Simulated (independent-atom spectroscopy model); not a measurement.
## LaMn₄Al₈: ion backscattering

Material: LaMn₄Al₈, density 4.604 g/cm³ (from a DFT-relaxed cell). Calculated for a thin film: kinematic factor at the mean atomic weight, Rutherford cross section in the laboratory frame with L'Ecuyer screening, area = atoms × cross section. Energy loss, isotope splitting and nuclear resonances are left out, resolution is ideal, and atoms about as light as the ion give no peak.

Conditions: 2 MeV ⁷Li ions, scattering angle 150°.

| energy (keV) | assignment | relative intensity | kinematic factor | cross section (b/sr) |
| --- | --- | --- | --- | --- |
| 740 | Al | 37.5 | 0.3699 | 0.499 |
| 1238 | Mn | 75.9 | 0.6192 | 2.02 |
| 1656 | La | 100.0 | 0.8281 | 10.7 |
